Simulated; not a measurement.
The relaxed structure here is a generated cell of WS2: the first start was made by placing the elements on the sites of a structure type, and the end was not matched to a known phase here, so it may be hypothetical. Known forms of WS2 include space group No. 194.

A relaxed structure of WS2. Space group P4/nmm (No. 129). Computed with PBE (plane waves to 420 eV, PAW, scalar-relativistic).

Space group P4/nmm, origin choice 1 (No. 129); a = b = 3.930 Å, c = 6.332 Å, α = β = γ = 90.00°

```tsv
atom	site	symmetry	x	y	z
S	2a	-4m2	0.0000	0.0000	0.0000
S	2c	4mm	0.5000	0.0000	0.3851
W	2c	4mm	0.0000	0.5000	0.2252
```

```json
{
 "volume_per_atom": "16.30 Å³",
 "band_gap": "no gap (metallic)",
 "Density of states at the Fermi level": "about 0.79 states/eV/atom (0.05 eV Fermi–Dirac broadening, 12×12×8 k-mesh)",
 "shortest_distances": "S–W 2.43 Å; S–S 2.78 Å",
 "k-mesh": "12×12×8"
}
```

Band energies at high-symmetry points (eV from the Fermi level; labels of this space group; no spin-orbit coupling), from −5 eV up to 1.3 eV:

```json
[
 {"point": "Γ", "energies": "-4.86 -4.53 -4.53 -3.01 -3.01 -2.90 -1.56 -1.56 -1.53 -0.48 -0.47 -0.34 -0.18"},
 {"point": "X", "energies": "-3.90 -3.90 -3.90 -3.90 -2.94 -2.94 -0.37 -0.37 0.34 0.34 1.12 1.12"},
 {"point": "M", "energies": "-4.83 -4.83 -2.36 -2.36 -2.34 -2.34 -0.55 -0.55 0.89 0.89"},
 {"point": "Z", "energies": "-4.83 -4.83 -4.04 -3.58 -2.10 -2.10 -1.56 -1.56 -1.40 -0.87 -0.67 0.14 1.16"},
 {"point": "R", "energies": "-4.02 -4.02 -3.19 -3.19 -2.84 -2.84 -0.48 -0.48 -0.02 -0.02"},
 {"point": "A", "energies": "-4.95 -4.95 -3.64 -3.64 -2.71 -2.71 -2.34 -2.34 -0.20 -0.20 0.27 0.27 1.22 1.22"}
]
```

No spin polarisation in the result.

The run could not lose the symmetry of its start: the end is stationary, and may be a saddle point rather than a minimum.
